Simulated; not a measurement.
The relaxed structure here is a generated cell of Si2Mo: the first start was made by placing the elements on the sites of a structure type, and the end was not matched to a known phase here, so it may be hypothetical. Known forms of Si2Mo include space group No. 139.

A relaxed structure of Si2Mo. Level of theory: r2SCAN (plane waves to 500 eV, PAW, scalar-relativistic).

```
CELL_PARAMETERS angstrom
     -2.99234     2.99234     2.56478
      2.99234    -2.99234     2.56478
      2.99234     2.99234    -2.56478
ATOMIC_POSITIONS crystal
  Si 0.64128 0.14128 0.78256
  Si 0.85872 0.64128 0.50000
  Si 0.14128 0.35872 0.50000
  Si 0.35872 0.85872 0.21744
  Mo 0.25000 0.25000 0.00000
  Mo 0.75000 0.75000 0.00000
```

Find the space group and the Wyckoff positions (tolerance 0.01 Å).

Space group I4/mcm (No. 140); a = 5.985 Å, b = 5.985 Å, c = 5.130 Å, α = 90.00°, β = 90.00°, γ = 90.00°

```
atom  site  symmetry       x       y       z
----  ----  --------  ------  ------  ------
Si      8h      m.2m  0.3587  0.1413  0.0000
Mo      4a       422  0.0000  0.0000  0.2500
```

This is the AFLOW prototype A2B_tI12_140_h_a (C16, as in Al2Cu).

Give the shortest distances between elements (the closest pairs, up to four, under 3.6 Å).

Si–Si 2.39 Å; Mo–Mo 2.56 Å; Mo–Si 2.64 Å.

| Item | Result |
|---|---|
| Volume per atom | 15.31 Å³ |
| Band gap | zero (metallic) |
| Density of states at the Fermi level | about 0.12 states/eV/atom (0.05 eV Fermi–Dirac broadening, 12×12×12 k-mesh) |

No spin polarisation in the result.

The run could not lose the symmetry of its start, so the end can be a saddle point.
